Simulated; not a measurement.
Values for one crystal, relaxed and computed with DFT-PBEsol with PAW potentials; other levels are named.

| Item | Result |
|---|---|
| Volume per atom | 7.96 Å³ |
| Band gap | 2.69 eV (direct) |
| Bulk modulus (Birch–Murnaghan fit) | 2680 kbar |
| Pressure derivative B′ | 3.6 |
| HSE06 gap on the PBEsol cell | 4.07 eV |
| Zero-point energy | 118.1 meV/atom |
| Mechanical stability | stable (all eigenvalues of C positive) |

Question: Which of these materials gives this?
A. Al3GaN4, P-43m (Al on 3c, Ga on 1a, N on 4e)
B. AlBN2, chalcopyrite
C. AlGaSb2, R3m (Al on 3a, Ga on 3a, Sb on 3a, Sb on 3a)
D. AlN, rock salt

Answer: B, AlBN2, chalcopyrite

Space group I-42d (chalcopyrite). The start of the workflow was typed in or built on a structure type; neither database checked (COD, Materials Project) lists it. Whether it is the stable phase at ambient conditions was not checked. The PBEsol relaxation kept the symmetry of its start; phonons on a q-mesh show no instability. The volume moved by -19 % from the start of the relaxation.

Potentials: the later of the program's two PAW sets.
